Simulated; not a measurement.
An input:

Input:
```yaml
crystal:
  lattice:
    - [6.9252032435, 0.0, 0.0]
    - [-3.4626016218, 5.9974019353, 0.0]
    - [0.0, 0.0, 5.7012761704]
  atoms:
    - { symbol: Ba, position: [0.3333333333, 0.6666666667, 0.75] }
    - { symbol: Ba, position: [0.6666666667, 0.3333333333, 0.25] }
    - { symbol: S, position: [0.1694840677, 0.3389681354, 0.25] }
    - { symbol: S, position: [0.8305159323, 0.1694840677, 0.75] }
    - { symbol: S, position: [0.6610318646, 0.8305159323, 0.25] }
    - { symbol: S, position: [0.8305159323, 0.6610318646, 0.75] }
    - { symbol: S, position: [0.1694840677, 0.8305159323, 0.25] }
    - { symbol: S, position: [0.3389681354, 0.1694840677, 0.75] }
    - { symbol: Ta, position: [0.0, 0.0, 0.0] }
    - { symbol: Ta, position: [0.0, 0.0, 0.5] }
kpoints:
  mp_grid: { grid: [7, 7, 7] }
  band_path:
    path:
      - [[0.0, 0.0, 0.0], [0.5, 0.0, 0.0], [0.3333333333, 0.3333333333, 0.0], [0.0, 0.0, 0.0], [0.0, 0.0, 0.5], [0.5, 0.0, 0.5], [0.3333333333, 0.3333333333, 0.5], [0.0, 0.0, 0.5]]  # Γ-M-K-Γ-A-L-H-A
      - [[0.5, 0.0, 0.5], [0.5, 0.0, 0.0]]  # L-M
      - [[0.3333333333, 0.3333333333, 0.5], [0.3333333333, 0.3333333333, 0.0]]  # H-K
    npoints: 12
hamiltonian:
  xc: r2scan
  pseudopotentials: { kind: paw }
scf:
  n_extra_bands: 20
  convergence: { dr2_threshold: 0.0000000001 }
  occupations: { method: gaussian, width: 0.05 }
checkpoint: { write: metal.run }
output:
  forces: true
  stress: true
  eigenvalues: true
  cutoff_correction: 700 eV
  dos:
    e_range: [-15.0, 12.0]
    de: 0.05
    nscf_kmesh: { grid: [11, 11, 11] }
    projected: { site_lists: { cell: [Ba, S, Ta] } }
```

**Question.** How many symmetry operations and irreducible k-points will the run report?

**Answer.** 24 operations, 32 of 343 k-points.

**Question.** With a cutoff of 500 eV, how many plane waves at Γ?

**Answer.** 6033.

It took very roughly 4 core-minutes on shared server cores.

Space group P6_3/mmc. The workflow started from an entry of the Crystallography Open Database (COD). Whether it is the stable phase at ambient conditions was not checked. The r²SCAN relaxation kept the symmetry of its start; its stability against distortions is not shown here. No spin polarisation was allowed. Scalar-relativistic: spin–orbit coupling is off unless named, which matters more the heavier the elements.

Potentials: the later of the program's two PAW sets.

The program is a plane-wave DFT code.
